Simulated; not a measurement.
LaLuO$_{3}$:
```xyz
5
Lattice="4.1930 0.0000 0.0000 0.0000 4.1930 0.0000 0.0000 0.0000 4.1930" Properties=species:S:1:pos:R:3 pbc="T T T"
La     0.0000     0.0000     0.0000
Lu     2.0965     2.0965     2.0965
O      0.0000     2.0965     2.0965
O      2.0965     2.0965     0.0000
O      2.0965     0.0000     2.0965
```

Relaxed with PBEsol. Special points in fractions of this cell's reciprocal vectors: Γ (0.000, 0.000, 0.000); X (0.000, 0.500, 0.000); M (0.500, 0.500, 0.000); R (0.500, 0.500, 0.500).

List the band energies nearest the valence-band maximum at these points for the unnamed program at the PBEsol with spin–orbit coupling level (PAW).

In eV from the valence-band maximum; about four levels below and three above (degenerate sets whole), none deeper than 8.9 eV; points with the same levels are listed once.

```json
[
 {"k": "Γ", "below": "-0.09 -0.09 -0.09 -0.09 0.00 0.00", "above": "1.18 1.18 1.18 1.18"},
 {"k": "X", "below": "-0.27 -0.27 -0.12 -0.12", "above": "1.28 1.28 1.28 1.28"},
 {"k": "M", "below": "-0.80 -0.80 -0.43 -0.43", "above": "1.28 1.28 1.35 1.35"},
 {"k": "R", "below": "-1.02 -1.02 -1.02 -1.02 -1.00 -1.00", "above": "1.34 1.34 1.34 1.34"}
]
```

Space group Pm-3m (cubic perovskite). A made-up cell: these elements were put on the sites of a structure type; neither database checked (COD, Materials Project) lists it. Its standing as an ambient phase is unchecked. The PBEsol relaxation kept the symmetry of its start. At this level the phase is dynamically unstable (imaginary phonons).

Potentials: the earlier of the program's two PAW sets. The files were generated under PBE; for other functionals the program regenerates the frozen cores, and for LDA and PBEsol the local potential too.
